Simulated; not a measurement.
NdSe: computed property card

NdSe:
```
CELL_PARAMETERS angstrom
      0.00000     3.05356     3.05356
      3.05356     0.00000     3.05356
      3.05356     3.05356     0.00000
ATOMIC_POSITIONS crystal
  Nd 0.00000 0.00000 0.00000
  Se 0.50000 0.50000 0.50000
```
Starting moments (μB, in the order of the atoms Nd Se): 3.9 -0.1.

Space group Fm-3m (No. 225), rock salt; conventional cell a = b = c = 6.107 Å, α = β = γ = 90.00°.

Method: r²SCAN (plane waves, PAW). Structure relaxed to zero pressure with the same functional. Other levels are named where they apply.

### Cell and energy

```yaml
volume_per_atom: 28.47 Å³
density: 6.51 g/cm³
```

### Electronic structure

```yaml
electronic_character: metallic (no gap)
Density of states at the Fermi level: 1.5 states/eV per atom (mean over ±0.08 eV)
```

### Magnetism

```yaml
magnetic_order: ferromagnetic
net_moment: 1.89 μB per atom
```

The workflow started from an entry of the Crystallography Open Database (COD). Whether it is the stable phase at ambient conditions was not checked. The cell keeps a stress of up to 0.2 GPa. The cell was relaxed with r²SCAN under the symmetry of its start; its stability against distortions is not shown here. Spin order of the final state: ferromagnetic, the only order run, not a proven ground state. The cell computed holds one magnetic atom, so no antiferromagnetic order was within reach. The net moment, 3.79 μB per formula unit, is close to the spin moment of divalent Nd (4f⁴), whereas Nd in the real compound is trivalent (4f³), so the cell and the moment come out too large. The 4f shell is in the valence, and the state reached may lie above the lowest one. Other orbital occupations within this spin state were not tried. No Hubbard U is applied. The compound may be a true metal, but semilocal functionals without U, or a wrong spin order, can also close a gap. Point labels and valley counts follow the cell and symmetry of the run, lower than the named group. Spin–orbit coupling is left out wherever it is not named.

Potentials: the later of the program's two PAW sets.
